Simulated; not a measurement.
KMgH3 (cubic perovskite, Pm-3m), a = b = c = 3.913 Å, α = β = γ = 90.00°.

Relaxed with LDA.

**Question.** Decompose the optical modes at the zone centre into irreducible representations, and say which are infrared and Raman allowed.

**Answer.** Point group m-3m: Γ_opt = 3T1u + T2u. Infrared: T1u. Raman: none.

**Question.** Assign frequencies (DFPT, plane-wave PAW LDA; without the LO–TO term).

**Answer.** T1u 196, T1u 596, T2u 639, T1u 1271 cm⁻¹.

The first step of the workflow began from a Materials Project structure, measured or hypothetical; the Crystallography Open Database files this formula in space group No. 221, but the cells were not matched. Its standing as an ambient phase is unchecked. The LDA relaxation kept the symmetry of its start; phonons on a q-mesh show no instability.

Potentials: the later of the program's two PAW sets.
